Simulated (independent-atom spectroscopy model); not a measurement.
Calculated: angle-resolved photoelectron peak ratio of a uniform film on a substrate, with effective attenuation lengths from TPP-2M inelastic mean free paths (nominal band gaps) corrected for elastic scattering by the single-scattering albedo, Dirac-Hartree-Slater cross sections, magic-angle geometry in the dipole approximation. Angles are from the surface normal. Film GaP (3.78 g/cm³) on Si (2.33 g/cm³), photon energy 1253.6 eV, peaks Ga 3p3/2 (film) and Si 2s (substrate).

Attenuation lengths: 2.23 nm for the film peak in the film, 2.15 nm for the substrate peak in the film and 2.33 nm in the substrate.

Question: The model is R = R∞·[1 − exp(−d/(L_f cos θ))]/exp(−d/(L_s cos θ)), with L_f and L_s the lengths of the film and substrate peaks in the film, and R∞ = 0.9662 the ratio of the two bulk signals. How thick is the film?

```
emission angle (°)  film/substrate ratio
                 0                 0.150
                10                 0.153
                20                 0.161
                30                 0.175
                40                 0.201
                45                 0.219
                50                 0.244
                55                 0.278
```

Answer: d = 0.32 nm. At normal emission 1 − exp(−d/L_f) = 0.134 and exp(−d/L_s) = 0.861, which gives R ≈ 0.150.
